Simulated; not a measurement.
Problem. Each is relaxed and computed with r²SCAN (plane waves, PAW). Which is the only one with a gap?
(A) GePd2, P-62m (Ge on 2c, Ge on 1b, Pd on 3g, Pd on 3f)
(B) SiNi6Ge, P4/mmm (Pearson symbol tP8)
(C) SiGe, R-3m (Ge on 3a, Si on 3b)
(D) SiGe3, P-4m2 (Si on 1a, Ge on 2g, Ge on 1c)

Solution. D, SiGe3, P-4m2 (Si on 1a, Ge on 2g, Ge on 1c). SiGe3: gap 0.56 eV (indirect); SiGe: metal; SiNi6Ge: metal; GePd2: metal. Typed or built starts, not in the databases checked: SiGe3, P-4m2 (Si on 1a, Ge on 2g, Ge on 1c); SiGe, R-3m (Ge on 3a, Si on 3b). Standing as an ambient phase not checked: SiNi6Ge, P4/mmm (Pearson symbol tP8); GePd2, P-62m (Ge on 2c, Ge on 1b, Pd on 3g, Pd on 3f). Perhaps ordered models of mixed-site phases: SiNi6Ge, P4/mmm (Pearson symbol tP8). All cells were relaxed under the symmetry of their starts (and spin orders); stability against distortions was not tested throughout. Rows with no word on spin ran without spin polarisation. Scalar-relativistic: spin–orbit coupling is off unless named, which matters more the heavier the elements.

Potentials: the earlier of the program's two PAW sets. The files were generated under PBE; for other functionals the program regenerates the frozen cores, and for LDA and PBEsol the local potential too.
